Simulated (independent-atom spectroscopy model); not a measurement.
**X-ray reflectivity of AlN / In / GaP / ZrN / SiC**

Model calculation of the specular X-ray reflectivity by Parratt recursion with Névot-Croce roughness and Henke factors; no beam divergence or background; θ is the grazing angle of incidence, not 2θ. Photon energy 8047.8 eV; layers from the top.

| layer | density (g/cm³) | thickness (nm) | roughness of its top (nm) |
| --- | --- | --- | --- |
| AlN | 3.1 | 26.1 | 0.24 |
| In | 6.61 | 1.72 | 0.57 |
| GaP | 3.76 | 7.41 | 0.57 |
| ZrN | 6.55 | 4.29 | 0.67 |
| SiC | 3.21 | substrate | 0.81 |

```
θ (°)  log₁₀ R
 0.07     0.00
 0.09     0.00
 0.11    -0.01
 0.13    -0.01
 0.15    -0.01
 0.17    -0.01
 0.19    -0.01
 0.21    -0.02
 0.23    -0.02
 0.25    -0.04
 0.27    -0.24
 0.29    -0.67
 0.31    -0.47
 0.33    -1.04
 0.35    -2.00
 0.37    -1.13
 0.39    -1.29
 0.41    -2.28
 0.43    -1.59
 0.45    -1.15
 0.47    -1.12
 0.49    -1.34
 0.51    -1.79
 0.53    -1.84
 0.55    -1.56
 0.57    -1.50
 0.59    -1.66
 0.61    -2.11
 0.63    -3.19
 0.65    -2.95
 0.67    -2.53
 0.69    -2.64
 0.71    -3.25
 0.73    -3.19
 0.75    -2.58
 0.77    -2.39
 0.79    -2.46
 0.81    -2.79
 0.83    -3.33
 0.85    -2.98
 0.87    -2.60
 0.89    -2.47
 0.91    -2.53
 0.93    -2.77
 0.95    -3.25
 0.97    -4.13
 0.99    -3.76
 1.01    -3.29
 1.03    -3.09
 1.05    -3.03
```

The reflectivity stays below one half from 0.29° on. Away from its ends the grid shows 8 minima deeper than 0.02 in log₁₀ R, and log₁₀ R is -3.0 at 1.05°.
